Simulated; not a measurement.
With LDA (plane waves, PAW), NbIr3 in the Cu3Au type structure (Pm-3m) relaxes to a = 3.861 Å. Ir has 12 nearest neighbours from 2.73 Å (cuboctahedral). Its formation energy from the elements is -0.63 eV/atom, with no fitted shifts.

Electronic character: metallic (no gap).

The bulk modulus is 361 GPa. The relaxed-ion elastic constants in GPa are C11 = 592, C12 = 246, C44 = 278. The elastic constants imply a Debye temperature near 468 K. The highest mode at Γ lies at 175 cm⁻¹.

The first step of the workflow began from a Materials Project structure, measured or hypothetical; the Crystallography Open Database files this formula in space group No. 221, but the cells were not matched. Whether it is the stable phase at ambient conditions was not checked. The LDA relaxation kept the symmetry of its start; of distortions, only those at the zone centre were tested. No spin polarisation was allowed. As this level gives no gap, shear constants depend on the k-mesh and smearing (Fermi–Dirac, 0.1 eV here). As this level gives no gap, phonon frequencies hold no LO–TO term and depend on the k-mesh and smearing (Fermi–Dirac, 0.1 eV here). The references are the lowest solids computed at this level, not always the standard phases. Scalar-relativistic: spin–orbit coupling is off unless named, which matters more the heavier the elements.

Potentials: the later of the program's two PAW sets.
